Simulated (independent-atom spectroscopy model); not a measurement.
Calculated: angle-resolved photoelectron peak ratio of a uniform film on a substrate, with effective attenuation lengths from TPP-2M inelastic mean free paths (nominal band gaps) corrected for elastic scattering by the single-scattering albedo, Dirac-Hartree-Slater cross sections, magic-angle geometry in the dipole approximation. Angles are from the surface normal. Film InP (4.52 g/cm³) on MgO (3.58 g/cm³), photon energy 1253.6 eV, peaks In 3d5/2 (film) and O 1s (substrate).

Attenuation lengths: 1.65 nm for the film peak in the film, 1.50 nm for the substrate peak in the film and 1.59 nm in the substrate.

Question: The model is R = R∞·[1 − exp(−d/(L_f cos θ))]/exp(−d/(L_s cos θ)), with L_f and L_s the lengths of the film and substrate peaks in the film, and R∞ = 1.652 the ratio of the two bulk signals. How thick is the film?

| emission angle (°) | film/substrate ratio |
| --- | --- |
| 0 | 0.631 |
| 10 | 0.642 |
| 20 | 0.680 |
| 30 | 0.751 |
| 40 | 0.875 |
| 45 | 0.969 |
| 50 | 1.10 |
| 55 | 1.28 |

Answer: d = 0.52 nm. At normal emission 1 − exp(−d/L_f) = 0.270 and exp(−d/L_s) = 0.708, which gives R ≈ 0.631.
